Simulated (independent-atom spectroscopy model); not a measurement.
## X-ray reflectivity of SiO₂ / Ta / NiO / SrTiO₃

Model calculation of the specular X-ray reflectivity by Parratt recursion with Névot-Croce roughness and Henke factors; no beam divergence or background; θ is the grazing angle of incidence, not 2θ. Photon energy 8047.8 eV; layers from the top.

| layer | density (g/cm³) | thickness (nm) | roughness of its top (nm) |
| --- | --- | --- | --- |
| SiO₂ | 2.08 | 3.69 | 0.48 |
| Ta | 14.63 | 11.7 | 0.47 |
| NiO | 6.06 | 6.47 | 0.98 |
| SrTiO₃ | 5.12 | substrate | 0.97 |

| θ (°) | log₁₀ R |
| --- | --- |
| 0.09 | -0.01 |
| 0.13 | -0.01 |
| 0.17 | -0.02 |
| 0.21 | -0.02 |
| 0.25 | -0.03 |
| 0.29 | -0.04 |
| 0.33 | -0.06 |
| 0.37 | -0.08 |
| 0.41 | -0.13 |
| 0.45 | -0.22 |
| 0.49 | -0.40 |
| 0.53 | -0.75 |
| 0.57 | -1.35 |
| 0.61 | -2.13 |
| 0.65 | -1.94 |
| 0.69 | -1.73 |
| 0.73 | -1.73 |
| 0.77 | -1.87 |
| 0.81 | -2.13 |
| 0.85 | -2.51 |
| 0.89 | -2.81 |
| 0.93 | -2.76 |
| 0.97 | -2.61 |
| 1.01 | -2.54 |
| 1.05 | -2.55 |
| 1.09 | -2.63 |
| 1.13 | -2.77 |
| 1.17 | -2.96 |
| 1.21 | -3.14 |
| 1.25 | -3.24 |
| 1.29 | -3.24 |
| 1.33 | -3.21 |
| 1.37 | -3.24 |
| 1.41 | -3.33 |
| 1.45 | -3.48 |
| 1.49 | -3.67 |
| 1.53 | -3.84 |
| 1.57 | -3.97 |
| 1.61 | -4.05 |
| 1.65 | -4.11 |
| 1.69 | -4.17 |
| 1.73 | -4.25 |
| 1.77 | -4.34 |
| 1.81 | -4.43 |
| 1.85 | -4.53 |
| 1.89 | -4.61 |
| 1.93 | -4.68 |
| 1.97 | -4.71 |
| 2.01 | -4.72 |
| 2.05 | -4.72 |

The reflectivity stays below one half from 0.49° on. Away from its ends the grid shows 3 minima deeper than 0.02 in log₁₀ R, and log₁₀ R is -4.7 at 2.05°.
